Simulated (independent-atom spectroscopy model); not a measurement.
## Ba₂YNi₃O₇: ion backscattering

Material: Ba₂YNi₃O₇, density 6.041 g/cm³ (from a DFT-relaxed cell). Calculated for a thin film: kinematic factor at the mean atomic weight, Rutherford cross section in the laboratory frame with L'Ecuyer screening, area = atoms × cross section. Energy loss, isotope splitting and nuclear resonances are left out, resolution is ideal, and atoms about as light as the ion give no peak.

Conditions: 1.5 MeV ⁴He ions, scattering angle 170°.

```tsv
energy (keV)	assignment	relative intensity	kinematic factor	cross section (b/sr)
544	O	6.4	0.3625	0.132
1144	Ni	37.5	0.7625	1.81
1254	Y	24.3	0.8362	3.51
1336	Ba	100.0	0.8907	7.22
```

Q: How do the shares of the listed intensity compare with the atomic fractions?

A: Ba: 59.4 % of the intensity, 15.4 % of the atoms; Ni: 22.3 % of the intensity, 23.1 % of the atoms; Y: 14.5 % of the intensity, 7.7 % of the atoms; O: 3.8 % of the intensity, 53.8 % of the atoms. The Rutherford cross section grows roughly as Z².
